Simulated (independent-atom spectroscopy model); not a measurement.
Data sheet for CmSe₂ from an independent-atom model

Density 9.578 g/cm³ (from a cell in the Crystallography Open Database); formula mass 405 g/mol; mass fractions Cm 61.0 %, Se 39.0 %.

**Photon attenuation.** Calculated by the mixture rule from the Elam, Ravel and Sieber tables (narrow beam).

```
hν (keV)  μ/ρ (cm²/g)  half-value layer (mm)  photo (%)  coherent (%)  incoherent (%)
    5.55        566.1                0.00128       98.8           1.2             0.0
    13.2        117.7                0.00615       97.2           2.8             0.1
   17.48        57.98                 0.0125       95.8           4.1             0.1
      50        9.328                 0.0776       92.8           6.2             1.1
   59.54        5.955                  0.122       90.9           7.3             1.7
    59.6        5.939                  0.122       90.9           7.3             1.8
      80        2.810                  0.258       86.6           9.6             3.7
   140.5        2.168                  0.334       90.6           4.8             4.6
     356       0.2872                   2.52       65.9           6.8            27.3
     511       0.1594                   4.54       50.7           6.2            43.0
```

**X-ray fluorescence.** Simulated primary fluorescence of a thick homogeneous sample (Sherman equation, xraylib cascade cross sections); no secondary enhancement or detector response. Only a fixed set of main lines is modelled (Kα, Kβ; from Sc Lℓ, Lη, Lα, Lβ1-4,6,15, Lγ1-3; from Gd Mα and Mβ, which are rough), and Siegbahn partners within 80 eV are merged at their weighted mean. Lines under 1 keV or 0.3 % are left out.

Conditions: 15 keV photons, incidence 45°, take-off 45° from the surface.

```
energy (keV)  assignment  relative intensity  depth (μm)
       3.538    Cm Mα1,2                 1.6        0.99
       3.740       Cm Mβ                 1.3         1.1
      11.208    Se Kα1,2               100.0         3.9
      12.494    Se Kβ1,3                17.3         4.5
      12.652      Se Kβ2                0.96         4.5
```

The depth is the 1/e sampling depth of each line in this geometry.

**Electron mean free paths.** Computed with TPP-2M (inelastic) and free-atom Dirac partial waves (elastic, transport); the effective attenuation length for overlayers is L = λ(1 − 0.738 ω) with albedo ω = λ/(λ + λ_tr). The TPP-2M gap parameter is set to 0, which shortens the paths if the solid is an insulator. Both formulas are extrapolated above 2 keV.

TPP-2M valence count per formula unit: 22; free-electron plasmon energy 20.8 eV.

| energy (eV) | inelastic λ (nm) | elastic (nm) | transport (nm) | albedo | attenuation length (nm) |
| --- | --- | --- | --- | --- | --- |
| 200 | 0.628 | 0.508 | 1.32 | 0.322 | 0.479 |
| 300 | 0.784 | 0.570 | 1.77 | 0.307 | 0.606 |
| 365 | 0.884 | 0.606 | 2.02 | 0.304 | 0.686 |
| 500 | 1.09 | 0.666 | 2.51 | 0.302 | 0.844 |
| 700 | 1.37 | 0.766 | 3.27 | 0.296 | 1.07 |
| 1400 | 2.30 | 1.08 | 6.45 | 0.263 | 1.85 |
| 2000 | 3.03 | 1.30 | 9.63 | 0.239 | 2.49 |
| 5290 | 6.64 | 2.24 | 33.7 | 0.165 | 5.83 |
